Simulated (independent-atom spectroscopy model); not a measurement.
Simulated: angle-resolved photoelectron peak ratio of a uniform film on a substrate, with effective attenuation lengths from TPP-2M inelastic mean free paths (nominal band gaps) corrected for elastic scattering by the single-scattering albedo, Dirac-Hartree-Slater cross sections, magic-angle geometry in the dipole approximation. Angles are from the surface normal. Film Al₂O₃ (3.55 g/cm³) on MgO (3.58 g/cm³), photon energy 5414.7 eV, peaks Al 1s (film) and Mg 1s (substrate).

Attenuation lengths: 7.21 nm for the film peak in the film, 7.63 nm for the substrate peak in the film and 7.19 nm in the substrate.

Question: The model is R = R∞·[1 − exp(−d/(L_f cos θ))]/exp(−d/(L_s cos θ)), with L_f and L_s the lengths of the film and substrate peaks in the film, and R∞ = 1.065 the ratio of the two bulk signals. How thick is the film?

| emission angle (°) | film/substrate ratio |
| --- | --- |
| 0 | 0.261 |
| 10 | 0.266 |
| 20 | 0.280 |
| 30 | 0.307 |
| 40 | 0.352 |
| 45 | 0.386 |
| 50 | 0.431 |
| 55 | 0.493 |

Answer: d = 1.6 nm. At normal emission 1 − exp(−d/L_f) = 0.199 and exp(−d/L_s) = 0.811, which gives R ≈ 0.261.
